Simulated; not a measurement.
# Sn3Ge5: structures and their energies

5 relaxations of Sn3Ge5 ended in 5 distinct structures. Method: PBE (plane waves to 420 eV, PAW, scalar-relativistic).

```csv
#,space group,Pearson,type,E − E(lowest) (eV/atom),V (Å³/atom),runs ending here
1,I-42m,tI16,–,0.00,28.39,1
2,Cm,mS16,–,0.01,28.45,1
3,Pm,mP8,–,0.01,28.53,1
4,R3m,hR8,–,0.01,28.56,1
5,Pm,mP8,–,0.02,28.39,1
```

All are gapless at this level. I-42m, tI16 is the lowest of the structures calculated here, with entries 2 to 4 only about 0.01 eV/atom above it, too close to rank firmly.

```cif
data_Ge10Sn6
_chemical_formula_sum 'Sn6 Ge10'
_space_group_name_H-M_alt 'I-42m'
_space_group_IT_number 121
_space_group_name_Hall 'I -4 2'
_cell_length_a 6.10396
_cell_length_b 6.10396
_cell_length_c 12.19374
_cell_angle_alpha 90.000
_cell_angle_beta 90.000
_cell_angle_gamma 90.000
loop_
_atom_site_label
_atom_site_type_symbol
_atom_site_symmetry_multiplicity
_atom_site_Wyckoff_symbol
_atom_site_fract_x
_atom_site_fract_y
_atom_site_fract_z
_atom_site_occupancy
Sn1 Sn 4 d 0.00000 0.50000 0.25000 1
Sn2 Sn 2 a 0.00000 0.00000 0.00000 1
Ge1 Ge 2 b 0.00000 0.00000 0.50000 1
Ge2 Ge 8 i 0.23743 0.23743 0.37944 1
```
(The calculation used a cell of 8 atoms; values per cell refer to that cell.)

Each run could gain symmetry but not lose that of its start, so entries can be saddle points. All of these are generated cells (placed on structure types, drawn at random, substituted or restacked) that were not matched to a known phase here. The real structure of this composition may not be among these, and whether this composition forms is not checked here. Energies are at zero temperature and pressure, without zero-point motion. No spin polarisation in the result.
